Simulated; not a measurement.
The relaxed structure here is a generated cell of Rh: the first start was made by placing the elements on the sites of a structure type, and the end was not matched to a known phase here, so it may be hypothetical. Known forms of Rh include space group No. 225.

The end point of a relaxation of Rh. Space group R-3m (No. 166). Level of theory: PBE (plane waves to 420 eV, PAW, scalar-relativistic).

```xyz
2
Lattice="1.3414 0.7744 4.6965 -1.3414 0.7744 4.6965 0.0000 -1.5489 4.6965" Properties=species:S:1:pos:R:3 pbc="T T T"
Rh     0.0000     0.0000     1.2451
Rh     0.0000     0.0000    12.8444
```

```json
{
  "volume_per_atom": "14.64 Å³",
  "band_gap": "no gap (metallic)",
  "Density of states at the Fermi level": "about 1.2 states/eV/atom (0.05 eV Fermi–Dirac broadening, 20×20×20 k-mesh)",
  "shortest_distances": "Rh–Rh 2.49 Å",
  "k-mesh": "20×20×20"
}
```

No spin polarisation in the result.

It was reached from a disturbed copy of a Fmmm (No. 69) cell, against which it lies -0.12 eV/atom.
